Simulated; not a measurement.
A: Hf₃N₄ (space group Fd-3m), a = b = c = 9.004 Å, α = β = γ = 90.00°
B: LaN (rock salt), a = 5.251 Å, b = 5.251 Å, c = 5.251 Å, α = 90.00°, β = 90.00°, γ = 90.00°
C: hypothetical Ta (diamond), a = b = c = 6.0035 Å, α = β = γ = 90.00°

Scan: energy against volume (even scaling of the relaxed cell, symmetry kept). All come from one method, each on a k mesh of its own. All were relaxed with their symmetry unable to fall. At this level the bands of LaN touch or barely overlap. Hf3N4 is run without spin polarisation. LaN is run without spin polarisation. Spin-orbit coupling is left out. Ta is run without spin polarisation. Ta was placed on the diamond prototype; in this space group it isn't among the measured cells at hand, so it is a hypothetical phase, unless it forms under other conditions; the measured ambient cells at hand have space group No. 229. The relaxation of LaN began in P3_121 and ended in this group. This structure of Hf3N4 comes from the Materials Project and wasn't matched to a measured cell, so whether it has been observed is unchecked; the measured ambient cells at hand have space group No. 220. At some points atoms come closer than 0.75 of their covalent radii's sum; values there are unchecked.

Problem. Rank these by bulk modulus (fitted) (highest first), as PBEsol (plane waves to 420 eV, PAW, scalar-relativistic) gives it.

Solution. A (227 GPa), B (129 GPa), C (75.4 GPa)

(A scan under strain: stresses follow from slopes of the energy per volume, elastic moduli from its curvatures.)
